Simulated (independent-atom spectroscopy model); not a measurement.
Simulated ion backscattering from a thin film (Rutherford cross sections with L'Ecuyer screening, mean atomic weights, no energy loss or resonances); ideal resolution, and atoms about as light as the ion give no peak. Conditions: 1 MeV ⁴He ions, scattering angle 150°.

Question: Which composition gives this spectrum?

| energy (keV) | relative intensity |
| --- | --- |
| 385 | 3.1 |
| 762 | 6.7 |
| 897 | 100.0 |

In this model the signal per atom, relative to the largest, is 0.0186 for the peak at 385, 0.201 for the peak at 762, 1.00 for the peak at 897.

A. Ba₃Mn₂O₈
B. Ba₃MnO₅
C. BaMn₃O₆
D. BaMn₄O₈

Answer: B. Assignments: 385 O, 762 Mn, 897 Ba. Intensity over signal per atom gives O 3.1/0.0186 ≈ 170, Mn 6.7/0.201 ≈ 33, Ba 100.0/1.00 ≈ 100, in the ratio 5 : 1 : 3.
